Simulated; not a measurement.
A run. Input:

Input:
```yaml
crystal:
  lattice:
    - [3.0062628154, 1.7356666457, 4.7542880325]
    - [-3.0062628154, 1.7356666457, 4.7542880325]
    - [0.0, -3.4713332915, 4.7542880325]
  atoms:
    - { symbol: K, position: [0.5, 0.5, 0.5] }
    - { symbol: K, position: [0.0, 0.0, 0.0] }
    - { symbol: Sn, position: [0.2416089703, 0.2416089703, 0.2416089703] }
    - { symbol: Sn, position: [0.7583910297, 0.7583910297, 0.7583910297] }
    - { symbol: O, position: [0.0, 0.5, 0.0] }
    - { symbol: O, position: [0.0, 0.0, 0.5] }
    - { symbol: O, position: [0.5, 0.0, 0.0] }
kpoints:
  mp_grid: { grid: [6, 6, 6] }
hamiltonian:
  xc: r2scan
  pseudopotentials: { paw: { folder: ./paw }, kind: paw }
scf:
  occupations: { method: gaussian, width: 0.01 }
relax:
  f_tol: 0.002
  max_steps: 60
  cell: { stress_tol: 0.008 }
output: { eigenvalues: true }
```

Output (shortened):

```
Pseudopotential: K, paw, valence charge 9
Pseudopotential: Sn, paw, valence charge 14
Pseudopotential: O, paw, valence charge 6
Functional definition: r2SCAN
Crystal: 7 atoms, lattice volume = 148.844 Å³
Basis set: ecut = 500 eV, 3755 PW (Γ), exchange–correlation on 180×180×180 points (64 copies of the dense FFT grid, shifted against one another)
Bands: 39, of which v1, the nominal top of the filled ones, is band 32 counted from 1 (31 counted from 0)
Symmetry: 12 space group operations
Space group: R-3m (ITA 166), of the structure as read, at distance tolerance 5.3e-5 Å
k-points: 32 of 216
SCF iter   1: F=—  HF=-16872.364127 eV  |F-HF|=—  |Δ(HF+E_count)|=         —  Δρ=5.49e-2  dr2=4.86e0  dr2_τ=1.12e-1  ethr=3.10e-3  ⟨swp⟩=9.9  Hψ=6207  notcnv=0
preconditioner: auto → Resta (q_TF=auto, 2.370 Å⁻¹)
SCF iter   2: F=—  HF=-16871.499268 eV  |F-HF|=—  |Δ(HF+E_count)|=   8.65e-1  Δρ=2.46e-2  dr2=1.09e0  dr2_τ=8.78e-2  ethr=3.10e-3  ⟨swp⟩=4.0  Hψ=3035  notcnv=0  defer=72
SCF iter   3: F=—  HF=-16871.392308 eV  |F-HF|=—  |Δ(HF+E_count)|=   1.07e-1  Δρ=1.24e-2  dr2=2.23e-1  dr2_τ=1.96e-2  ethr=1.70e-3  ⟨swp⟩=2.7  Hψ=2006  notcnv=0  defer=72
SCF iter   4: F=—  HF=-16871.415334 eV  |F-HF|=—  |Δ(HF+E_count)|=   2.30e-2  Δρ=3.48e-3  dr2=1.47e-2  dr2_τ=1.11e-3  ethr=3.49e-4  ⟨swp⟩=3.4  Hψ=2582  notcnv=0  defer=72
SCF iter   5: F=—  HF=-16871.421703 eV  |F-HF|=—  |Δ(HF+E_count)|=   6.37e-3  Δρ=4.64e-4  dr2=3.22e-4  dr2_τ=2.39e-5  ethr=2.29e-5  ⟨swp⟩=4.1  Hψ=2451  notcnv=0  defer=72
SCF iter   6: F=—  HF=-16871.422089 eV  |F-HF|=—  |Δ(HF+E_count)|=   3.86e-4  Δρ=1.19e-4  dr2=2.32e-5  dr2_τ=8.93e-7  ethr=5.04e-7  ⟨swp⟩=2.0  Hψ=2352  notcnv=0  defer=72
SCF iter   7: F=—  HF=-16871.422175 eV  |F-HF|=—  |Δ(HF+E_count)|=   8.65e-5  Δρ=4.19e-5  dr2=1.75e-6  dr2_τ=1.86e-7  ethr=3.62e-8  ⟨swp⟩=2.0  Hψ=2183  notcnv=0  defer=72
SCF iter   8: F=—  HF=-16871.422175 eV  |F-HF|=—  |Δ(HF+E_count)|=   2.30e-7  Δρ=1.24e-5  dr2=1.97e-7  dr2_τ=1.13e-8  ethr=2.73e-9  ⟨swp⟩=2.0  Hψ=2138  notcnv=0  defer=72
SCF iter   9: F=-16871.422175 eV  HF=-16871.422175 eV  |F-HF|=5.13e-9  |Δ(HF+E_count)|=   1.74e-7  Δρ=4.27e-6  dr2=2.40e-8  dr2_τ=2.37e-9  ethr=1.56e-10  ⟨swp⟩=15.5  Hψ=7125  notcnv=0
SCF 1 converged in 9 iterations: F = -16871.422175 eV  dr2 = 2.40e-8
relax step   1: F+E_penalty+E_count = -16871.42217517 eV  Δ(F+E_penalty+E_count) = +0.000e0 eV  max|allowed force component| = 1.786e-3 eV/Å  Δτ_max = 0.0000 Å  P = -0.016 GPa  Ω = 148.844 Å³  (9 SCF iters, dr2 threshold 1.00e-7 eV, accepted)
Crystal: 7 atoms, lattice volume = 148.780 Å³
Basis set: ecut = 500 eV, 3749 PW (Γ), exchange–correlation on 180×180×180 points (64 copies of the dense FFT grid, shifted against one another)
iter 1 solved again at ethr=1.73e-9 eV; its pass at ethr=3.10e-3 eV (dr2=1.11e-6 eV) is discarded
SCF iter   1: F=—  HF=-16871.422182 eV  |F-HF|=—  |Δ(HF+E_count)|=         —  Δρ=3.27e-5  dr2=1.08e-6  dr2_τ=6.55e-6  ethr=1.73e-9  ⟨swp⟩=3.2  Hψ=6572  notcnv=0
preconditioner: auto → Resta (q_TF=auto, 2.370 Å⁻¹)
SCF iter   2: F=—  HF=-16871.422192 eV  |F-HF|=—  |Δ(HF+E_count)|=   9.59e-6  Δρ=1.51e-5  dr2=3.71e-7  dr2_τ=9.98e-9  ethr=1.69e-9  ⟨swp⟩=2.1  Hψ=2275  notcnv=0
SCF iter   3: F=—  HF=-16871.422192 eV  |F-HF|=—  |Δ(HF+E_count)|=   3.77e-8  Δρ=4.51e-6  dr2=3.25e-8  dr2_τ=2.23e-9  ethr=5.80e-10  ⟨swp⟩=2.0  Hψ=2080  notcnv=0
SCF iter   4: F=—  HF=-16871.422192 eV  |F-HF|=—  |Δ(HF+E_count)|=   1.11e-8  Δρ=3.74e-6  dr2=1.94e-8  dr2_τ=1.78e-9  ethr=5.08e-11  ⟨swp⟩=2.1  Hψ=2199  notcnv=0
SCF iter   5: F=—  HF=-16871.422192 eV  |F-HF|=—  |Δ(HF+E_count)|=   3.34e-9  Δρ=8.10e-7  dr2=1.28e-9  dr2_τ=9.10e-11  ethr=3.03e-11  ⟨swp⟩=2.1  Hψ=1859  notcnv=0
SCF iter   6: F=-16871.422192 eV  HF=-16871.422192 eV  |F-HF|=5.09e-11  |Δ(HF+E_count)|=  5.24e-10  Δρ=2.12e-7  dr2=7.20e-11  dr2_τ=3.61e-12  ethr=1.38e-12  ⟨swp⟩=5.0  Hψ=4312  notcnv=0
SCF 2 converged in 6 iterations: F = -16871.422192 eV  dr2 = 7.20e-11
relax step   2: F+E_penalty+E_count = -16871.42219180 eV  Δ(F+E_penalty+E_count) = -1.663e-5 eV  max|allowed force component| = 2.269e-3 eV/Å  Δτ_max = 0.0003 Å  P = -0.002 GPa  Ω = 148.780 Å³  energy of the carried Pulay correction = +1.441e-5 eV  (6 SCF …
Crystal: 7 atoms, lattice volume = 148.788 Å³
iter 1 solved again at ethr=2.74e-10 eV; its pass at ethr=3.10e-3 eV (dr2=1.75e-7 eV) is discarded
SCF iter   1: F=—  HF=-16871.422190 eV  |F-HF|=—  |Δ(HF+E_count)|=         —  Δρ=1.36e-5  dr2=1.84e-7  dr2_τ=5.60e-7  ethr=2.74e-10  ⟨swp⟩=4.0  Hψ=6696  notcnv=0
preconditioner: auto → Resta (q_TF=auto, 2.370 Å⁻¹)
SCF iter   2: F=—  HF=-16871.422190 eV  |F-HF|=—  |Δ(HF+E_count)|=   5.60e-7  Δρ=6.63e-6  dr2=5.86e-8  dr2_τ=1.76e-9  ethr=2.74e-10  ⟨swp⟩=2.0  Hψ=2209  notcnv=0
SCF iter   3: F=—  HF=-16871.422190 eV  |F-HF|=—  |Δ(HF+E_count)|=   3.06e-9  Δρ=1.77e-6  dr2=5.38e-9  dr2_τ=4.01e-10  ethr=9.16e-11  ⟨swp⟩=3.0  Hψ=2013  notcnv=0
SCF iter   4: F=—  HF=-16871.422190 eV  |F-HF|=—  |Δ(HF+E_count)|=  4.80e-10  Δρ=1.43e-6  dr2=2.55e-9  dr2_τ=2.93e-10  ethr=8.41e-12  ⟨swp⟩=2.0  Hψ=1888  notcnv=0
SCF iter   5: F=-16871.422190 eV  HF=-16871.422190 eV  |F-HF|=4.37e-11  |Δ(HF+E_count)|=  4.62e-10  Δρ=3.26e-7  dr2=1.39e-10  dr2_τ=9.31e-12  ethr=1.00e-12  ⟨swp⟩=3.5  Hψ=4779  notcnv=0
SCF 3 converged in 5 iterations: F = -16871.422190 eV  dr2 = 1.39e-10
relax step   3: F+E_penalty+E_count = -16871.42219032 eV  Δ(F+E_penalty+E_count) = +1.477e-6 eV  max|allowed force component| = 7.447e-4 eV/Å  Δτ_max = 0.0002 Å  P = +0.001 GPa  Ω = 148.788 Å³  energy of the carried Pulay correction = +1.266e-5 eV  (5 SCF …
Crystal: 7 atoms, lattice volume = 148.788 Å³
iter 1 solved again at ethr=7.26e-8 eV; its pass at ethr=3.10e-3 eV (dr2=4.64e-5 eV) is discarded
SCF iter   1: F=—  HF=-16871.422095 eV  |F-HF|=—  |Δ(HF+E_count)|=         —  Δρ=9.67e-7  dr2=4.43e-10  dr2_τ=6.33e-10  ethr=7.26e-8  ⟨swp⟩=4.0  Hψ=10229  notcnv=0
preconditioner: auto → Resta (q_TF=auto, 2.370 Å⁻¹)
SCF iter   2: F=—  HF=-16871.422175 eV  |F-HF|=—  |Δ(HF+E_count)|=   8.01e-5  Δρ=6.58e-7  dr2=2.30e-10  dr2_τ=9.37e-11  ethr=1.00e-12  ⟨swp⟩=4.0  Hψ=3581  notcnv=0
SCF iter   3: F=—  HF=-16871.422175 eV  |F-HF|=—  |Δ(HF+E_count)|=  5.46e-11  Δρ=3.89e-7  dr2=6.37e-11  dr2_τ=2.24e-11  ethr=1.00e-12  ⟨swp⟩=1.0  Hψ=1248  notcnv=0
SCF iter   4: F=—  HF=-16871.422175 eV  |F-HF|=—  |Δ(HF+E_count)|=  6.91e-11  Δρ=7.87e-8  dr2=6.16e-12  dr2_τ=2.56e-12  ethr=1.00e-12  ⟨swp⟩=1.0  Hψ=1248  notcnv=0
SCF iter   5: F=—  HF=-16871.422175 eV  |F-HF|=—  |Δ(HF+E_count)|=  3.64e-12  Δρ=5.00e-8  dr2=3.51e-12  dr2_τ=5.63e-13  ethr=1.00e-12  ⟨swp⟩=6.3  Hψ=5428  notcnv=0
SCF iter   6: F=-16871.422175 eV  HF=-16871.422175 eV  |F-HF|=1.46e-11  |Δ(HF+E_count)|=  1.09e-11  Δρ=1.84e-8  dr2=3.40e-13  dr2_τ=5.96e-14  ethr=1.00e-12  ⟨swp⟩=4.9  Hψ=5016  notcnv=0
SCF 4 converged in 6 iterations: F = -16871.422175 eV  dr2 = 3.40e-13
relax step   4: F+E_penalty+E_count = -16871.42217525 eV  Δ(F+E_penalty+E_count) = +1.507e-5 eV  max|allowed force component| = 7.496e-4 eV/Å  Δτ_max = 0.0000 Å  P = +0.001 GPa  Ω = 148.788 Å³  stress off target by 2.08e-3 GPa  SCF on the basis re-selected at …
basis re-selected at this cell: Δ(F+E_penalty+E_count) = +1.507e-5 eV, ΔP = +0.000 GPa vs the last step
the relaxation is at rest under the 12 symmetry operations that the run kept from its start: a minimum is not shown …
SCF converged after 6 iterations
Stability not checked: this state was not tested for a lower state beside it, because too few of the mixer's solves of this state at the end of the SCF gave a …
Free energy (F): -16871.422175 eV
Harris-Foulkes:  -16871.422175 eV  (|F-HF|=1.46e-11)
Internal energy: -16871.422175 eV  (E = F + TS)
E sigma→0 (E₀):  -16871.422175 eV
Fermi energy:    7.342349 eV
--- Per-component energies (eV) ---
  E_band       = -508.453407
  E_kinetic    = 1354.519925
  E_local      = -5092.268154  (includes V_loc(G=0)·N_el)
  E_nonlocal   = 470.679673
  E_hartree    = 2205.805999
  E_xc         = -712.732078
  E_vxc        = -851.946088  (∫ρ·V_xc dr)
  E_paw        = -10861.204506  (= ΣΔE_a)
  E_vpaw       = -854.577422  (= ΣTr[D̂ρ^β])
  E_aug_tail   = 0.001035  (compensation charges beyond the density's cutoff)
  E_vtau       = 53.525626  (kinetic-family band-sum trace: ∫τ·v_τ [+ j·A + Jᵃ·Aᵃ] dr)
  E_ewald      = -4237.206519
  E_core_change = 0.982448  (= ΣΔE_core)
  E_smearing   =  0.000000  (= −TS)
  E_closure    =  0.000000  (closes the sum)
  Σ components = -16871.422175   (vs F -16871.422175, Δ=0.00e0)
  [band-id]    e_kinetic+e_local+e_nonlocal+2·e_hartree+e_vxc+e_vpaw+e_augmentation_tail+e_vtau = -508.453405   (vs E_band -508.453407, Δ=1.78e-6)
--- Forces (eV/Å), atoms counted from 1 ---
  atom   1  K      0.00000000     0.00000000     0.00000000
  atom   2  K      0.00000000     0.00000000     0.00000000
  atom   3  Sn     0.00000000     0.00000000     0.00074963
  atom   4  Sn     0.00000000     0.00000000    -0.00074963
  atom   5  O      0.00000000     0.00000000     0.00000000
  atom   6  O      0.00000000     0.00000000     0.00000000
  atom   7  O      0.00000000     0.00000000     0.00000000
  max |Σ_I F_I| component: 1.16e-18 eV/Å
--- Stress (GPa, compression-positive) ---
        0.001095       0.000000       0.000000
        0.000000       0.001095       0.000000
        0.000000       0.000000       0.002084
  P = ⅓ Tr σ = 0.0014 GPa (0.014 kbar)
--- Band table (eV; the first three rows and the last of 32) ---
  k-point 0: bands = ["-24.8676", "-24.8354", "-15.7264", "-15.7264", "-15.2133", "-15.2133", "-15.0723", "-15.0723", "-15.0561", "-15.0561", "-15.0151", "-15.0088", "-13.1566", "-11.4930", "-11.4930", "-7.6981", "-7.6765", "-7.6765", "-7.5750", "-7.5750", …
  k-point 1: bands = ["-24.8666", "-24.8362", "-15.7251", "-15.7052", "-15.2594", "-15.2146", "-15.0750", "-15.0718", "-15.0574", "-15.0572", "-15.0133", "-15.0047", "-13.0613", "-11.6078", "-11.4944", "-7.6962", "-7.6696", "-7.6639", "-7.5742", "-7.5636", …
  k-point 2: bands = ["-24.8645", "-24.8378", "-15.7225", "-15.6469", "-15.3643", "-15.2175", "-15.0752", "-15.0699", "-15.0603", "-15.0601", "-15.0092", "-15.0019", "-12.8215", "-11.8865", "-11.4974", "-7.6936", "-7.6571", "-7.6464", "-7.5714", "-7.5379", …
  k-point 31: bands = ["-24.8637", "-24.8381", "-15.7220", "-15.7220", "-15.2203", "-15.2203", "-15.0701", "-15.0701", "-15.0586", "-15.0586", "-15.0118", "-15.0099", "-13.1900", "-11.4998", "-11.4998", "-7.7102", "-7.6081", "-7.6081", "-7.6060", "-7.6060", …
--- Relaxed structure (3 steps of the walk, 3 accepted, 1 SCFs on fresh bases) ---
  F+E_penalty+E_count = -16871.42217525 eV   max|allowed force component| = 7.496e-4 eV/Å   (the final SCF, on the basis selected at the relaxed cell)
  cell:  # Å, volume = 148.7877 Å³
    - [3.005861605081244, 1.7354350068237518, 4.753771509871399]
    - [-3.005861605081244, 1.7354350068237518, 4.753771509871399]
    - [0.0, -3.4708700136974984, 4.753771509853147]
  atoms:
    - { symbol: K, position: [0.5000000000000001, 0.5000000000000001, 0.5] }
    - { symbol: K, position: [0.0, 0.0, 0.0] }
    - { symbol: Sn, position: [0.24162089141317603, 0.24162089141317603, 0.241620891413176] }
    - { symbol: Sn, position: [0.7583791085868241, 0.7583791085868241, 0.7583791085868241] }
    - { symbol: O, position: [0.0, 0.5, 2.7755575615628914e-17] }
    - { symbol: O, position: [0.0, 0.0, 0.5] }
    - { symbol: O, position: [0.5, 0.0, 2.7755575615628914e-17] }
```

Cost: roughly 50 core-seconds on shared cores.

The first step of the workflow began from a Materials Project structure, measured or hypothetical; the Crystallography Open Database files this formula in space group No. 166, but the cells were not matched. Whether it is the stable phase at ambient conditions was not checked. The cell was relaxed with r²SCAN under the symmetry of its start; its stability against distortions is not shown here. Spin–orbit coupling is left out wherever it is not named.

Potentials: the earlier of the program's two PAW sets. The files were generated under PBE; for other functionals the program regenerates the frozen cores, and for LDA and PBEsol the local potential too.

The program is a plane-wave DFT code.
